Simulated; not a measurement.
## Computed properties of LaNbO$_{4}$

LaNbO₄:
```
LaNbO4
1.0
   -2.68497     2.68497     5.74922
    2.68497    -2.68497     5.74922
    2.68497     2.68497    -5.74922
La Nb O
2 2 8
Cartesian
  0.00000   0.00000   0.00000
  0.00000   2.68497   2.87461
  0.00000   0.00000   5.74922
  2.68497   0.00000   2.87461
  0.88122   1.30559   4.74787
  1.37938   0.88122   1.87326
  1.80375   1.37938  -1.00135
  1.30559   1.80375   7.62248
  1.80375  -1.30559   3.87597
  1.30559  -0.88122   6.75058
  0.88122   3.99056  -1.87326
  1.37938   3.56619   1.00135
```

Space group I4_1/a (No. 88); conventional cell a = b = 5.370 Å, c = 11.498 Å, α = β = γ = 90.00°.

Method: PBEsol in a plane-wave PAW code. Geometry: relaxed at this level of theory. Other levels are named where they apply.

### Cell and energy

```
Item                                                          Result
-----------------------------------------------------  -------------
Volume per atom                                             13.82 Å³
Density                                                   5.93 g/cm³
Formation energy from the elements (no fitted shifts)  -3.16 eV/atom
```

### Electronic structure

```
Property                                                                                                                            Value
--------------------------------------------  -------------------------------------------------------------------------------------------
Band gap                                                                                                               4.14 eV (indirect)
Valence-band maximum                                                                              on the M–S line, 94 % of the way from M
Conduction-band minimum                       off the standard path, at k = (-0.062, 0.057, 0.458) in fractions of the reciprocal vectors
Smallest direct gap on the standard path                                                                                          4.25 eV
Hole effective mass with spin–orbit coupling                                                          1.4, 2.3, 4.2 mₑ (principal values)
HSE06 gap on the PBEsol cell                                                                                                      5.74 eV
Gap with spin–orbit coupling                                                                                                      4.14 eV
```

### Mechanics

```
Property                                                                                                        Result
-------------------------------------  -------------------------------------------------------------------------------
Bulk modulus (Birch–Murnaghan fit)                                                                             115 GPa
Pressure derivative B′                                                                                             3.3
Elastic constants (relaxed ions, GPa)  C11 = 189, C12 = 126, C13 = 71.0, C33 = 161, C44 = 33.1, C66 = 22.3, C16 = 47.5
Mechanical stability                                                            unstable (C has a negative eigenvalue)
```

### Dielectric response

```
Item                                                              Value
----------------------------------------  -----------------------------
Electronic dielectric constant ε∞ (DFPT)      4.84 (xx = yy), 4.62 (zz)
Born charges (a third of the trace)       La +4.66, Nb +5.13, O -2.45 e
```

The first step of the workflow began from a Materials Project structure, measured or hypothetical; the Crystallography Open Database files this formula in space group No. 88, but the cells were not matched. Whether it is the stable phase at ambient conditions was not checked. The PBEsol relaxation kept the symmetry of its start. No spin polarisation was allowed. The references are the lowest solids computed at this level, not always the standard phases (solids in place of the gases). Spin–orbit coupling is left out wherever it is not named.

Potentials: the later of the program's two PAW sets.
